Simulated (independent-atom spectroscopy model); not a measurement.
TiP₂S₆: microprobe k-ratios

Material: TiP₂S₆, density 2.137 g/cm³ (from a DFT-relaxed cell). Simulated microprobe data: single-scattering Monte Carlo (8000 tracks, Dirac elastic cross sections, Joy-Luo stopping), k-ratios against notional pure-element standards, absorption on the way out, no fluorescence or Coster-Kronig feeding. H to Be give no line.

Input settings:

```yaml
task: "epma"
elements: ["Ti", "P", "S"]
counts: [1, 2, 6]
density: 2.137   # g/cm^3
beam_energy: 20.0   # keV
take_off_angle: 52.5   # deg
```

Beam 20 keV at normal incidence, take-off angle 52.5°.

```
 line  mass share (%)  k-ratio  k / mass fraction  escaping fraction  mean depth (nm)
Ti Kα            15.8    0.134               0.85               0.88             1200
 P Kα            20.5    0.193               0.94               0.85             1400
 S Kα            63.7    0.557               0.88               0.78             1400
```

Run: 0.96 s of CPU time on 1 thread of Intel(R) Xeon(R) Processor @ 2.60GHz (shared host), peak memory 0.87 GiB. The time includes the standards where they had not yet been cached.
